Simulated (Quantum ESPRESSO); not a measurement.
Field gradients of Li₂SnF₆ from the PAW reconstruction of the field gradient on a scalar-relativistic PBE ground state (a modified build of Quantum ESPRESSO, JTH datasets). The input of pw.x:

```
&CONTROL
  calculation = 'scf'
  prefix = 'x'
  pseudo_dir = './pseudo'
  outdir = './out'
  tprnfor = .true.
/
&SYSTEM
  ibrav = 0
  nat = 9
  ntyp = 3
  ecutwfc = 45
  ecutrho = 180
  occupations = 'fixed'
  nbnd = 35
/
&ELECTRONS
  conv_thr = 1e-11
/
ATOMIC_SPECIES
Li 6.940 Li.GGA_PBE-JTH.UPF
Sn 118.710 Sn.GGA_PBE-JTH.UPF
F 18.998 F.GGA_PBE-JTH.UPF
CELL_PARAMETERS angstrom
    4.958604933751     0.000000000000     0.000000000000
   -2.479302466876     4.294277839959     0.000000000000
    0.000000000000     0.000000000000     4.447279200000
ATOMIC_POSITIONS crystal
Li     0.666667000000     0.333333000000     0.500000000000
Li     0.333333666667     0.666666333333     0.500000000000
Sn     0.000000333333    -0.000000333333     0.000000000000
F      0.329804449183     0.329803782517     0.254886638200
F      0.670196217483     0.670195550817     0.745113361800
F      0.670196217483    -0.000000333333     0.254886638200
F      0.329804449183    -0.000000333333     0.745113361800
F      0.000000333333     0.670195550817     0.254886638200
F      0.000000333333     0.329803782517     0.745113361800
K_POINTS automatic
5 5 5 0 0 0
```
The cell was made here from a computed Materials Project entry: strained by -2 % along the unique axis and by +1 % across it, atoms relaxed (PBE without dispersion, pw.x of Quantum ESPRESSO, symmetry kept). The parent is Li2SnF6 in P-31m; whether this form has been observed was not checked. Stability against distortions was not tested.

Vzz is the sum of three terms, each taken along its main axis: the smooth valence density, the ions (nucleus and frozen core) with the augmentation charges of all other spheres, and the all-electron minus smooth density in the atom's own sphere. The split hangs on the datasets.  Cores are frozen. Against all-electron runs on small test molecules, this scheme's |Vzz| missed by −6 to +4 % (−29 % in KF) on F.

| site | smooth valence density | ions and other spheres | own sphere | Vzz (a.u.) |
|---|---|---|---|---|
| F (atoms 4, 5, 6, 7, 8, 9) | -0.058 | 0.291 | … | … |

Fill in the missing entries.


- F (atoms 4, 5, 6, 7, 8, 9), own sphere: 1.086
- F (atoms 4, 5, 6, 7, 8, 9), Vzz (a.u.): 1.319
